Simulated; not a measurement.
CaClF (space group P4/nmm)

```yaml
crystal:
  lattice:
    - [3.78050, 0.00000, 0.00000]
    - [0.00000, 3.78050, 0.00000]
    - [0.00000, 0.00000, 6.63536]
  atoms:
    - { symbol: Ca, position: [0.00000, 0.50000, 0.80365] }
    - { symbol: Ca, position: [0.50000, 0.00000, 0.19635] }
    - { symbol: Cl, position: [0.50000, 0.00000, 0.64269] }
    - { symbol: Cl, position: [0.00000, 0.50000, 0.35731] }
    - { symbol: F, position: [0.50000, 0.50000, 0.00000] }
    - { symbol: F, position: [0.00000, 0.00000, 0.00000] }
```

A phonon eigenvector at Γ is frozen into this cell: atom i moves by Q times the vector below, so Q is the largest atomic displacement, in Å. The cell is held. It is one choice among 2 degenerate patterns.

```tsv
atom	x	y	z
Ca1	0.000	-0.479	0.000
Ca2	0.000	-0.479	0.000
Cl3	0.000	0.006	0.000
Cl4	0.000	0.006	0.000
F5	0.000	1.000	0.000
F6	0.000	1.000	0.000
```

Computed with LDA (plane waves to 420 eV, PAW, scalar-relativistic). k mesh 9×9×5 (Γ-centred), Fermi-Dirac smearing 0.05 eV. Compression counts positive. CaClF was relaxed with its symmetry unable to fall.

```tsv
Q (Å)	P (GPa)	−dE/dQ from forces (eV/Å)
-0.100	[?]	1.572
-0.083	0.39	1.291
-0.067	0.25	1.020
-0.050	0.14	0.757
-0.033	0.06	0.501
-0.017	0.01	0.250
0.000	0.00	0.000
0.017	0.01	-0.250
0.033	0.06	-0.501
0.050	0.14	-0.757
0.067	0.25	-1.020
0.083	0.39	-1.291
0.100	[?]	-1.572
```

**Question.** What belongs in the gaps?

**Answer.** 
- -0.100, P (GPa): 0.56
- 0.100, P (GPa): 0.56

(A displaced cell: forces are minus the slopes of the energy, force constants its curvatures, and phonons follow from these.)
